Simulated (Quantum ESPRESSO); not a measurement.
## Quadrupole interaction in BaHI (changed cell)

```
CELL_PARAMETERS angstrom
      4.82357     0.00000     0.00000
      0.00000     4.82357     0.00000
      0.00000     0.00000     7.64423
ATOMIC_POSITIONS crystal
  Ba 0.50000 0.00000 0.82923
  Ba 0.00000 0.50000 0.17077
  H  0.50000 0.50000 0.00000
  H  0.00000 0.00000 0.00000
  I  0.00000 0.50000 0.66074
  I  0.50000 0.00000 0.33926
```
The cell was made here from a computed Materials Project entry: strained by -2 % along the unique axis and by +1 % across it, atoms relaxed (PBE without dispersion, pw.x of a modified build of Quantum ESPRESSO, symmetry kept). The parent is BaHI in P4/nmm; whether this form has been observed was not checked. Stability against distortions was not tested.

Principal values are ordered |Vxx| ≤ |Vyy| ≤ |Vzz|, η = (Vxx − Vyy)/Vzz, and C_Q = eQVzz/h is given by its size. Cores are frozen. Ba, I had no test against all-electron runs. Spin–orbit coupling is left out, a limit on Ba, I. The structure is static (0 K, no zero-point motion).

Quadrupole moments taken as inputs (sizes, barn, from the tables of PySCF and pymatgen): ¹³⁷Ba 0.245, ²H 0.00286, ¹²⁷I 0.696.

Problem. What do the calculations give at each independent site (field gradients by a PBE PAW density (pw.x of Quantum ESPRESSO, JTH datasets) with the all-electron reconstruction of Petrilli and co-workers, 30 Ha, k-mesh 5×5×3 through Γ)?

Solution. 
```csv
site,site symmetry,Vzz (10²¹ V/m²),η_Q,∣C_Q∣ (MHz)
"Ba (atoms 1, 2)",4mm,4.08,0.00,24.2 (¹³⁷Ba)
"H (atoms 3, 4)",-4m2,under 0.2,–,under 0.013 (²H)
"I (atoms 5, 6)",4mm,1.64,0.00,27.7 (¹²⁷I)
```
